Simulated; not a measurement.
**Question.** Ge (hcp (Mg type), P6_3/mmc) is relaxed with DFT-PBE with PAW potentials. What lattice parameters of the conventional cell result?

**Answer.** a = 2.963 Å, c = 5.075 Å.

**Question.** Is it a metal or does it have a gap at this level?

**Answer.** No gap at this level.

A made-up cell: these elements were put on the sites of a structure type; the Crystallography Open Database copy checked does not list it. It is not the phase usual at ambient conditions (space group No. 227). Symmetry was held in the PBE relaxation; whether a distortion lowers the energy is not shown. Scalar-relativistic: spin–orbit coupling is off unless named, which matters more the heavier the elements.

Potentials: the later of the program's two PAW sets.
